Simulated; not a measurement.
# How the vibrations of Pt3Pb change with volume

Theory: DFT LDA, scalar-relativistic, plane waves, PAW. Settings: 420 eV plane-wave cutoff, Γ-centred 10×10×10 mesh, Fermi-Dirac smearing of 0.15 eV. No spin polarisation. Phonons by linear response, acoustic sum rule imposed.

Relaxed structure:
Space group Pm-3m (No. 221). a = 4.040 Å, b = 4.040 Å, c = 4.040 Å, α = 90.00°, β = 90.00°, γ = 90.00°
```
atom site symmetry x y z
  Pt    3c    4/mm.m  0.0000  0.5000  0.5000
  Pb    1a m-3m  0.0000  0.0000  0.0000
```

In a metal, frequencies depend on the k mesh and the smearing, soft modes most. Spin–orbit coupling is left out, which can shift energies with elements as heavy as these.

Cells at 0.98 and 1.02 times the equilibrium volume were relaxed in shape and atoms as far as symmetry leaves them free; γ = −d ln ν / d ln V, modes matched by rank.

Task: Give the optical frequencies at Γ (cm⁻¹) at the three volumes and the mode Grüneisen parameters.

Result:
| 0.98 V | V | 1.02 V | γ | degeneracy |
| --- | --- | --- | --- | --- |
| 92 | 86 | 80 | 3.55 | 3 |
| 94 | 87 | 81 | 3.71 | 3 |
| 171 | 161 | 152 | 2.91 | 3 |

Task: What pressures hold the two strained cells, and what bulk modulus follows?

Result: 4.67 GPa at 0.98 V and -4.10 GPa at 1.02 V, so B = −dP/d ln V ≈ 219 GPa.

Wall time of the runs, where recorded: LDA single point (2 runs, 4 atoms), 8.1 to 8.4 s each; LDA cell relaxation (4 atoms), 33 s; LDA phonon run (3 runs), 3.5 to 4.6 min each. They ran on one thread of Arm Neoverse V1 or Arm Neoverse V2. Each time covers all that its run computed. The hosts were shared with other jobs. The program was a development build.
